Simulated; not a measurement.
hypothetical WGe (rock salt)

```yaml
crystal:
  lattice:
    - [0.00000, 2.56082, 2.56082]
    - [2.56082, 0.00000, 2.56082]
    - [2.56082, 2.56082, 0.00000]
  atoms:
    - { symbol: Ge, position: [0.00000, 0.00000, 0.00000] }
    - { symbol: W, position: [0.50000, 0.50000, 0.50000] }
```

The slice is a {100} plane (indices of the conventional cell) through the point (0.000, 0.000, 0.000) (fractional), spanned by u = [100] and v = [0 1 -1] in vectors of this cell: u (3.62 Å) and v (3.62 Å, at 90° to u). It covers one period; positions are fractions (u, v).

Level of theory: r2SCAN (plane waves to 500 eV, PAW, scalar-relativistic). k mesh 16×16×16. Near the nuclei the fields are pseudised (PAW); where an atom keeps semicore shells as valence, they peak there. Spin-orbit coupling is left out, though W is heavy. WGe is run without spin polarisation. WGe was placed on the rocksalt prototype; in this space group it isn't among the measured cells at hand, so it is a hypothetical phase, unless it forms under other conditions. WGe was relaxed with its symmetry unable to fall.

**Question.** What is the valence density on the shortest Ge–W line in this plane (2.56 Å), at its minimum between the atoms?

**Answer.** 0.44 e/Å³.

**Question.** Predict the map of the electrostatic potential energy of an electron, from the cell's mean on the slice.

**Answer.** 
```tsv
v \ u	0.00	0.12	0.25	0.38	0.50	0.62	0.75	0.88
0.88	x	x	<2.0	7.2	7.3	7.2	<2.0	x
0.75	x	<2.0	3.0	<2.0	x	<2.0	3.0	<2.0
0.62	9.2	7.2	<2.0	x	x	x	<2.0	7.2
0.50	10.7	7.3	x	x	x	x	x	7.3
0.38	9.2	7.2	<2.0	x	x	x	<2.0	7.2
0.25	x	<2.0	3.0	<2.0	x	<2.0	3.0	<2.0
0.12	x	x	<2.0	7.2	7.3	7.2	<2.0	x
0.00	x	x	x	9.2	10.8	9.2	x	x
```

Values: electrostatic potential energy of an electron, from the cell's mean, in eV. Points within 1 Å of a nucleus are blanked (x), as the pseudised field means little there. Values under 2 eV are set to 2. The zero, the cell's mean, hangs on the PAW cores.
